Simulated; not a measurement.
Hf3N2:
```xyz
5
Lattice="1.6048 0.9265 7.7706 -1.6048 0.9265 7.7706 0.0000 -1.8531 7.7706" Properties=species:S:1:pos:R:3 pbc="T T T"
Hf     0.0000     0.0000    18.1742
Hf     0.0000     0.0000     5.1375
Hf     0.0000     0.0000     0.0000
N      0.0000     0.0000    14.2684
N      0.0000     0.0000     9.0434
```

Relaxed with r²SCAN. Special points in fractions of this cell's reciprocal vectors: Γ (0.000, 0.000, 0.000); T (0.500, 0.500, 0.500); H2 (0.824, 0.176, 0.500); H0 (0.500, -0.176, 0.176); L (0.500, 0.000, 0.000); S0 (0.338, -0.338, 0.000); S2 (0.662, 0.000, 0.338); F (0.500, 0.000, 0.500).

Question: List the band energies nearest the Fermi level at these points for r²SCAN (plane waves, PAW).

Answer: In eV from the Fermi level; about four levels below and three above (degenerate sets whole), none deeper than 8.9 eV; points with the same levels are listed once.

```tsv
k	below	above
Γ	-5.38 -3.78 -3.78 -3.38	0.12 0.69 0.90 0.90
T	-3.87 -3.87 -1.93 -1.07	0.58 0.58 1.58
H2	-5.24 -1.43 -0.89 -0.79	1.72 2.13 2.15
L	-2.40 -1.20 -0.65 -0.49	2.85 3.36 4.28
S0	-5.23 -1.42 -0.89 -0.79	1.77 2.00 2.26
F	-4.32 -2.99 -1.13 -0.45	0.64 1.85 3.28
```

Space group R-3m. The workflow started from a Materials Project entry (that database holds measured and hypothetical structures alike); the Crystallography Open Database copy checked does not list it. Its standing as an ambient phase is unchecked. The cell was relaxed with r²SCAN under the symmetry of its start; its stability against distortions is not shown here. The run is not spin-polarised. Spin–orbit coupling is left out wherever it is not named.

Potentials: the earlier of the program's two PAW sets. The files were generated under PBE; for other functionals the program regenerates the frozen cores, and for LDA and PBEsol the local potential too.
